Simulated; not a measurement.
Relaxed candidate structures of CrI3:

**A**
```cif
data_CrI3
_chemical_formula_sum 'Cr1 I3'
_space_group_name_H-M_alt 'P 1'
_space_group_IT_number 1
_cell_length_a 6.93726
_cell_length_b 6.93726
_cell_length_c 6.93726
_cell_angle_alpha 148.128
_cell_angle_beta 132.805
_cell_angle_gamma 58.080
loop_
_space_group_symop_operation_xyz
  'x, y, z'
loop_
_atom_site_label
_atom_site_type_symbol
_atom_site_fract_x
_atom_site_fract_y
_atom_site_fract_z
_atom_site_occupancy
Cr1 Cr 0.50000 0.50000 0.00000 1
I1 I 0.00000 0.50000 0.50000 1
I2 I 0.34489 0.84489 0.50000 1
I3 I 0.65511 0.15511 0.50000 1
```
Spin order: ferromagnetic.

**B**
```
CrI3
1.0
   -2.17830     2.17830     7.21020
    2.17830    -2.17830     7.21020
    2.17830     2.17830    -7.21020
I Cr
3 1
Direct
  0.50000   0.50000   0.00000
  0.75000   0.25000   0.50000
  0.25000   0.75000   0.50000
  0.00000   0.00000   0.00000
```
Spin order: ferromagnetic.

**C**
```xyz
8
Lattice="3.6476 0.0000 0.0000 0.0000 7.3636 0.0000 0.0000 0.0000 9.3598" Properties=species:S:1:pos:R:3 pbc="T T T"
Cr     0.0000     0.0000     0.6787
Cr     1.8238     3.6818     8.6811
I      1.8238     0.0000     5.0475
I      0.0000     3.6818     4.3123
I      0.0000     1.8959     7.7354
I      1.8238     5.5777     1.6244
I      1.8238     1.7859     1.6244
I      0.0000     5.4677     7.7354
```
Spin order: ferromagnetic.

**D**
```cif
data_CrI3
_chemical_formula_sum 'I3 Cr1'
_space_group_name_H-M_alt 'P 1'
_space_group_IT_number 1
_cell_length_a 5.64763
_cell_length_b 5.64763
_cell_length_c 3.72717
_cell_angle_alpha 90.000
_cell_angle_beta 90.000
_cell_angle_gamma 90.000
loop_
_space_group_symop_operation_xyz
  'x, y, z'
loop_
_atom_site_label
_atom_site_type_symbol
_atom_site_fract_x
_atom_site_fract_y
_atom_site_fract_z
_atom_site_occupancy
I1 I 0.50000 0.50000 0.00000 1
I2 I 0.00000 0.50000 0.50000 1
I3 I 0.50000 0.00000 0.50000 1
Cr1 Cr 0.00000 0.00000 0.00000 1
```
Spin order: ferromagnetic.

### Question
Rank these by energy per atom (lowest first), as PBEsol (plane waves to 420 eV, PAW, scalar-relativistic) gives it.

### Answer
A (reference), C (+0.32 eV/atom), B (+0.69 eV/atom), D (+0.88 eV/atom)

A is layered, in B sheets of iodine lie between flat CrI sheets, and in C sheets of iodine lie between CrI2 layers, so their spacings and energies lack the dispersion part of the binding. Other generated cells are left out, so A need not be the lowest of all. Each run could gain symmetry but not lose that of its start, so entries can be saddle points. Known forms of CrI3 include space group No. 148. That form is not among the structures calculated here. All of these are generated cells (placed on structure types, drawn at random, substituted or restacked) that were not matched to a known phase here. Each structure is listed in the lowest spin state found for it. Energies are at zero temperature and pressure, without zero-point motion. Spin states reached: ferromagnetic; spin orders were not searched systematically. Without a van der Waals term the distances between weakly bound units are poorly fixed.
